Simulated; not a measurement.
Calculated 87Sr nuclear quadrupole resonance for Sr₂YBiO₆

Cell: a computed structure from the Materials Project (it need not be an observed phase), taken as it stands.

```
Sr Y Bi O
1.0
     8.54767    0.00000    0.00000
     0.00000    8.54767    0.00000
     0.00000    0.00000    8.54767
Sr Y Bi O
8 4 4 24
Direct
  0.50000 0.50000 0.50000
  0.00000 0.00000 0.00000
  0.00000 0.00000 0.50000
  0.00000 0.50000 0.00000
  0.50000 0.00000 0.00000
  0.50000 0.50000 0.00000
  0.50000 0.00000 0.50000
  0.00000 0.50000 0.50000
  0.25000 0.25000 0.25000
  0.25000 0.75000 0.75000
  0.75000 0.25000 0.75000
  0.75000 0.75000 0.25000
  0.75000 0.75000 0.75000
  0.75000 0.25000 0.25000
  0.25000 0.75000 0.25000
  0.25000 0.25000 0.75000
  0.21472 0.29400 0.50666
  0.21472 0.70600 0.49334
  0.78528 0.29400 0.49334
  0.78528 0.70600 0.50666
  0.29400 0.50666 0.21472
  0.70600 0.49334 0.21472
  0.29400 0.49334 0.78528
  0.70600 0.50666 0.78528
  0.50666 0.21472 0.29400
  0.49334 0.21472 0.70600
  0.49334 0.78528 0.29400
  0.50666 0.78528 0.70600
  0.28528 0.20600 0.99334
  0.28528 0.79400 0.00666
  0.71472 0.20600 0.00666
  0.71472 0.79400 0.99334
  0.20600 0.99334 0.28528
  0.79400 0.00666 0.28528
  0.20600 0.00666 0.71472
  0.79400 0.99334 0.71472
  0.99334 0.28528 0.20600
  0.00666 0.28528 0.79400
  0.00666 0.71472 0.20600
  0.99334 0.71472 0.79400
```

Atoms are numbered from 1 in the order listed; like atoms form one site, named after its first atom.

Method: Kohn–Sham DFT, r2SCAN, plane waves and PAW, scalar-relativistic, 500 eV cutoff, Γ-centred 3×3×3 k-points, Fermi–Dirac smearing 0.02 eV.

87Sr: I = 9/2, Q = 305.0 mb (year-2017 value). Static lattice, zero field.

Task: At which frequencies do the 87Sr NQR lines lie?

Result: For I = 9/2 and η = 0 the lines are |C_Q|/24 times 1, 2, 3 and 4; η shifts the lowest up most. Sites with |C_Q| under 0.05 MHz are left out.

```tsv
site	atoms	V_zz (10²¹ V/m²)	C_Q (MHz)	η	line frequencies (MHz)
Sr3	3, 4, 5, 6, 7, 8	14.25	105	0.03	4.41, 8.75, 13.1, 17.5
```

At this cell the principal stresses reach 5 GPa in size with r2SCAN, which can matter for small gradients. The largest force is 0.4 eV/Å, so the atoms aren't at the calculated equilibrium and relaxing them would move these values. Without spin–orbit coupling (the program notes it for Sr) the gradients can shift by some per cent, and by up to a factor of two, as the program warns.

The run behind this (40 atoms in its input) took 71 s (wall time) on one thread of Intel Xeon Platinum 8375C (Ice Lake). Launch command: `dft run input.yaml --threads 1 --pin off --max-ram 2560MiB --backend cpu --events-out ev --progress --plain --runs-dir out`. The host was shared, and the program was a development build.
